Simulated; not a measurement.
GeS:
```
GeS
1.0
   10.19255     0.00000     0.00000
    0.00000     3.64210     0.00000
    0.00000     0.00000     4.09027
Ge S
4 4
Direct
  0.11869   0.25000   0.11878
  0.38131   0.75000   0.61878
  0.88131   0.75000   0.88122
  0.61869   0.25000   0.38122
  0.85293   0.25000   0.49340
  0.64707   0.75000   0.99340
  0.14707   0.75000   0.50660
  0.35293   0.25000   0.00660
```

Relaxed with LDA.

Question: Give charges and volumes of the symmetry-independent atoms from Bader basins, DFT-LDA with PAW potentials.

Answer: 

```tsv
atom	Bader charge (e)	Bader volume (Å³)
Ge1	+0.79	16.4
S5	-0.79	21.6
```

Space group Pnma. The LDA relaxation kept the symmetry of its start. A crystal of weakly bound layers computed without a dispersion correction: the cell and the soft elastic constants depend strongly on that.

Potentials: the later of the program's two PAW sets.
